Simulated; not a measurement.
One crystal and one scan (energy against volume) at two levels, PBE (plane waves to 420 eV, PAW, scalar-relativistic) and PBEsol (plane waves to 420 eV, PAW, scalar-relativistic), each from its own relaxed cell and on its own mesh.

The crystal is hypothetical Ni (simple cubic); the cell is scaled evenly about its relaxed volume V₀.

The energy includes the smearing's −TS. Ni was placed on the given prototype; in this space group it isn't among the measured cells at hand, so it is a hypothetical phase, unless it forms under other conditions; the measured ambient cells at hand have space group No. 225. Ni was relaxed with its symmetry unable to fall. Relaxed Ni ends ferromagnetic. Other magnetic orders were not checked, so this need not be the ground state. (PBE) Relaxed Ni ends ferromagnetic. (PBEsol) Relaxed Ni ends ferromagnetic. Both scans cover V/V₀ from 0.940 to 1.060.

```csv
quantity,run 1,run 2
Lattice constant a (Å),2.289,2.330
Magnetic moment of the relaxed cell (μB/cell),0.52,0.57
Pressure at the smallest volume (GPa),11.9,10.0
Energy cost of the largest compression (meV/atom),25,22
Energy cost of the largest expansion (meV/atom),20,17
Bulk modulus B₀ (third-order Birch-Murnaghan fit) (GPa),163.8,137.4
Pressure for 5 % compression (fit) (GPa),9.6,8.0
```

Which run is which level?

Run 2 is PBE, run 1 is PBEsol. PBE gives the higher value for: lattice constant a; magnetic moment of the relaxed cell. PBE gives the lower value for: pressure at the smallest volume; energy cost of the largest compression; energy cost of the largest expansion; bulk modulus B₀; pressure for 5 % compression.

(Under strain, the slope of the energy per volume gives the stress and its curvature an elastic modulus.)
